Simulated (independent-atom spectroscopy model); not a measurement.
Model calculation of the angle-resolved photoelectron peak ratio of a uniform film on a substrate, with effective attenuation lengths from TPP-2M inelastic mean free paths (nominal band gaps) corrected for elastic scattering by the single-scattering albedo, Dirac-Hartree-Slater cross sections, magic-angle geometry in the dipole approximation. Angles are from the surface normal. Film ZnO (4.94 g/cm³) on GaN (6.15 g/cm³), photon energy 9251.7 eV, peaks Zn 2s (film) and Ga 2s (substrate).

Attenuation lengths: 10.7 nm for the film peak in the film, 10.6 nm for the substrate peak in the film and 9.61 nm in the substrate.

Question: The model is R = R∞·[1 − exp(−d/(L_f cos θ))]/exp(−d/(L_s cos θ)), with L_f and L_s the lengths of the film and substrate peaks in the film, and R∞ = 0.8313 the ratio of the two bulk signals. How thick is the film?

| emission angle (°) | film/substrate ratio |
| --- | --- |
| 0 | 0.356 |
| 10 | 0.363 |
| 20 | 0.384 |
| 30 | 0.424 |
| 40 | 0.494 |
| 45 | 0.546 |
| 50 | 0.618 |
| 55 | 0.719 |

Answer: d = 3.8 nm. At normal emission 1 − exp(−d/L_f) = 0.299 and exp(−d/L_s) = 0.698, which gives R ≈ 0.356.
